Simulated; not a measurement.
Question: Monolayer Mg (P4/mmm in the vacuum cell, 3 atoms; a Lieb lattice: one Mg with 4 neighbours (square planar), two with 2 (linear)) is relaxed with r²SCAN+D4 in a plane-wave PAW code. What in-plane lattice and thickness result?

Answer: a = 5.778 Å; 0.00 Å between the outermost nuclei.

Electronic character: metallic. Work function: 3.14 eV.

The layer was typed in or built on a layer type; whether it exists free-standing was not checked. It is flat by the symmetry kept. Symmetry was held in the r²SCAN+D4 relaxation; its stability against distortions is not shown here. The pairwise dispersion correction was not fitted to metals.

Potentials: the later of the program's two PAW sets.
